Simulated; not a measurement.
Fe₃Si:
```yaml
crystal:
  lattice:
    - [2.97751, 0.00000, 0.00000]
    - [0.00000, 2.97751, 0.00000]
    - [0.00000, 0.00000, 5.17424]
  atoms:
    - { symbol: Fe, position: [0.50000, 0.50000, 0.76193] }
    - { symbol: Fe, position: [0.50000, 0.50000, 0.23807] }
    - { symbol: Fe, position: [0.00000, 0.00000, 0.50000] }
    - { symbol: Si, position: [0.00000, 0.00000, 0.00000] }
```

Relaxed with r²SCAN. The run started spin-polarised and ended ferromagnetic. Special points in fractions of this cell's reciprocal vectors: Γ (0.000, 0.000, 0.000); X (0.000, 0.500, 0.000); M (0.500, 0.500, 0.000); Z (0.000, 0.000, 0.500); R (0.000, 0.500, 0.500); A (0.500, 0.500, 0.500).

Question: List the band energies nearest the Fermi level at these points for the unnamed program at the r²SCAN level (PAW).

Answer: In eV from the Fermi level; about four levels below and three above (degenerate sets whole), none deeper than 8.9 eV; points with the same levels are listed once.

```csv
k,below,above
Γ ↑,-1.75 -1.75 -1.41 -0.04,3.52 3.52 7.25
X ↑,-1.94 -1.45 -1.30 -0.58,4.10 4.45 7.24
M ↑,-2.21 -2.07 -2.07 -1.34,0.69 1.36 3.74
Z ↑,-2.59 -2.59 -2.29 -1.97 -1.29,3.58 3.84 4.70 4.70
R ↑,-1.54 -1.51 -1.28 -1.13,7.21 7.28 7.98
A ↑,-2.46 -2.28 -2.24 -1.88,0.60 0.70 0.70
Γ ↓,-0.82 -0.54 -0.14 -0.14,0.18 1.08 1.65
X ↓,-1.70 -1.67 -1.64 -1.37,0.47 0.57 1.22
M ↓,-1.94 -1.94 -1.85 -1.85 -0.71,0.94 0.94 1.60
Z ↓,-0.65 -0.10 -0.01 -0.01,0.46 0.46 1.72
R ↓,-0.91 -0.70 -0.50 -0.16,0.91 1.65 1.69
A ↓,-1.86 -1.86 -1.82 -1.75 -1.75,1.38 1.53 1.53
```

Space group P4/mmm. The workflow started from a Materials Project entry (that database holds measured and hypothetical structures alike); the Crystallography Open Database copy checked does not list it. COD files the formula under space group No. 225, so this cell is another polymorph or a model. Whether it is the stable phase at ambient conditions was not checked. The r²SCAN relaxation kept the symmetry of its start; whether a distortion lowers the energy is not shown. Spin order of the final state: ferromagnetic, chosen from 5 collinear starts compared on coarse meshes (ties went to the first, and starts can fall back to one state), not a proven ground state. Other orbital occupations within this spin state were not tried. Point labels follow the tetragonal cell of the run.

Potentials: the later of the program's two PAW sets.
